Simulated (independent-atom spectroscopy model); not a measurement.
Line intensities are computed for a thin foil, without absorption or detector efficiency. Only a fixed set of main lines is modelled (Kα, Kβ; from Sc Lℓ, Lη, Lα, Lβ1-4,6,15, Lγ1-3; from Gd Mα and Mβ, which are rough), and Siegbahn partners within 80 eV are merged at their weighted mean. Lines under 0.5 % are left out. Conditions: 60 keV beam, spectrum up to 20 keV.

Problem. Which composition gives this spectrum?

| energy (keV) | relative intensity |
| --- | --- |
| 0.677 | 100.0 |
| 1.120 | 1.3 |
| 1.282 | 27.1 |
| 1.317 | 11.4 |
| 1.384 | 1.6 |
| 3.795 | 0.83 |
| 4.285 | 21.7 |
| 4.620 | 9.6 |
| 4.690 | 3.8 |
| 4.935 | 3.3 |
| 5.281 | 1.5 |
| 5.549 | 0.84 |
| 10.532 | 15.3 |
| 11.724 | 2.2 |

In this model the signal per atom, relative to the largest, is 0.616 for the peak at 0.677, 1.00 for the peak at 1.282, 0.802 for the peak at 4.285.

A. CsAs₄F₁₃
B. CsAsF₄
C. Cs₃AsF₆
D. CsAsF₆

Solution. D. Assignments: 0.677 F Kα1,2, 1.120 As Lℓ, 1.282 As Lα1,2, 1.317 As Lβ1, 1.384 As Lβ3,4, 3.795 Cs Lℓ, 4.285 Cs Lα1,2, 4.620 Cs Lβ1, 4.690 Cs Lβ3,4, 4.935 Cs Lβ2,15, 5.281 Cs Lγ1, 5.549 Cs Lγ2,3, 10.532 As Kα1,2, 11.724 As Kβ1,3. Intensity over signal per atom gives F 100.0/0.616 ≈ 160, As 27.1/1.00 ≈ 27, Cs 21.7/0.802 ≈ 27, in the ratio 6 : 1 : 1.
